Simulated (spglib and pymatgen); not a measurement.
Space group Pm-3m (No. 221); a = b = c = 3.989 Å, α = β = γ = 90.00°

| atom | site | symmetry | x | y | z |
|---|---|---|---|---|---|
| Ba | 1a | m-3m | 0.0000 | 0.0000 | 0.0000 |
| Li | 1b | m-3m | 0.5000 | 0.5000 | 0.5000 |
| F | 3c | 4/mm.m | 0.0000 | 0.5000 | 0.5000 |

Question: Describe the stacking of atomic layers parallel to (001) and the surface mesh of an ideal cut.

Answer: Surface mesh 3.989 Å × 3.989 Å, angle 90.0°, area 15.91 Å². The stacking repeats (up to a lateral shift) every 3.989 Å. Layers (atoms within 0.1 Å grouped), per mesh:

```csv
layer,height (Å),atoms,formal charge,gap to next (Å)
1,0.00,Ba F,+1,1.99
2,1.99,F2 Li,-1,1.99
```

With formal charges Ba +2, Li +1, F -1: every repeat unit of whole layers carries a dipole, Tasker type III (polar); the ideal cut needs charge compensation.

The structure is the DFT-relaxed one (GGA, GGA+U or r2SCAN) of Materials Project entry mp-10250. By spglib and pymatgen, symprec 0.01 Å.
